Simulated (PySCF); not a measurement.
A molecule has these computed properties:

* **mean static polarisability (PBE/def2-TZVPD, PySCF; gas phase, geometry B3LYP-D3(BJ)/def2-TZVP)**: 72.5 bohr³
* **dipole moment (PBE/def2-TZVPD, PySCF; gas phase, geometry B3LYP-D3(BJ)/def2-TZVP)**: 0.25 D
* **dipole moment (ωB97X/def2-TZVPD, PySCF; gas phase, geometry B3LYP-D3(BJ)/def2-TZVP)**: 0.28 D
* **mean static polarisability (ωB97X/def2-TZVPD, PySCF; gas phase, geometry B3LYP-D3(BJ)/def2-TZVP)**: 68.5 bohr³
* **mean static polarisability (r2SCAN/def2-TZVPD, PySCF; gas phase, geometry B3LYP-D3(BJ)/def2-TZVP)**: 70.6 bohr³
* **dipole moment (r2SCAN/def2-TZVPD, PySCF; gas phase, geometry B3LYP-D3(BJ)/def2-TZVP)**: 0.21 D

Task: Identify it.
A. H3Si2 (SMILES [Si][SiH3], multiplicity 2)
B. SSi (SMILES [Si]=S)
C. C2H7Si (SMILES C[SiH]C, multiplicity 2)
D. C2H8Si (SMILES C[SiH2]C)

Result: A, H3Si2 (SMILES [Si][SiH3], multiplicity 2). The others differ: SSi (SMILES [Si]=S) has dipole moment 1.64 D (r2SCAN/def2-TZVPD, PySCF; gas phase, geometry PBE-D3(BJ)/def2-TZVPD) and dipole moment 1.61 D (PBE/def2-TZVPD, PySCF; gas phase, geometry PBE-D3(BJ)/def2-TZVPD); C2H7Si (SMILES C[SiH]C, multiplicity 2) has dipole moment 0.94 D (PBE/def2-TZVPD, PySCF; gas phase, geometry PBE0-D3(BJ)/def2-SVP) and dipole moment 0.89 D (ωB97X/def2-TZVPD, PySCF; gas phase, geometry PBE0-D3(BJ)/def2-SVP); C2H8Si (SMILES C[SiH2]C) has dipole moment 0.81 D (PBE/def2-TZVPD, PySCF; gas phase, geometry r2SCAN-D4/def2-SVP) and mean static polarisability 57.8 bohr³ (PBE/def2-TZVPD, PySCF; gas phase, geometry r2SCAN-D4/def2-SVP).
